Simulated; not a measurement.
An input:

Input:
```yaml
crystal:
  lattice:
    - [5.0750149854, 0.0, 0.0]
    - [0.0, 5.0750149854, 0.0]
    - [0.0, 0.0, 5.0750149854]
  atoms:
    - { symbol: La, position: [0.5, 0.5, 0.0] }
    - { symbol: La, position: [0.0, 0.5, 0.5] }
    - { symbol: La, position: [0.5, 0.0, 0.5] }
    - { symbol: In, position: [0.0, 0.0, 0.0] }
kpoints:
  mp_grid: { grid: [8, 8, 8] }
  band_path:
    path:
      - [[0.0, 0.0, 0.0], [0.0, 0.5, 0.0], [0.5, 0.5, 0.0], [0.0, 0.0, 0.0], [0.5, 0.5, 0.5], [0.0, 0.5, 0.0]]  # Γ-X-M-Γ-R-X
      - [[0.5, 0.5, 0.5], [0.5, 0.5, 0.0]]  # R-M
    npoints: 18
hamiltonian:
  xc: r2scan
  pseudopotentials: { paw: { folder: ./paw }, kind: paw }
scf:
  n_extra_bands: 8
  convergence: { dr2_threshold: 0.0000000001 }
  occupations: { method: gaussian, width: 0.1 }
checkpoint: { write: metal.run }
output:
  forces: true
  stress: true
  eigenvalues: true
  cutoff_correction: 700 eV
  dos:
    e_range: [-15.0, 12.0]
    de: 0.05
    nscf_kmesh: { grid: [12, 12, 12] }
    projected: { site_lists: { cell: [In, La] } }
```

How many symmetry operations and irreducible k-points will the run report?

48 operations, 35 of 512 k-points.

With a cutoff of 500 eV, how many plane waves at Γ?

3287.

It took about 2.1 core-minutes (a rough figure) on shared server cores.

Space group Pm-3m (Cu3Au type). The first step of the workflow began from a Materials Project structure, measured or hypothetical; the Crystallography Open Database files this formula in space group No. 221, but the cells were not matched. Its standing as an ambient phase is unchecked. Symmetry was held in the r²SCAN relaxation; whether a distortion lowers the energy is not shown. Spin–orbit coupling is left out wherever it is not named.

Potentials: the earlier of the program's two PAW sets. The files were generated under PBE; for other functionals the program regenerates the frozen cores, and for LDA and PBEsol the local potential too.

The program is a plane-wave DFT code.
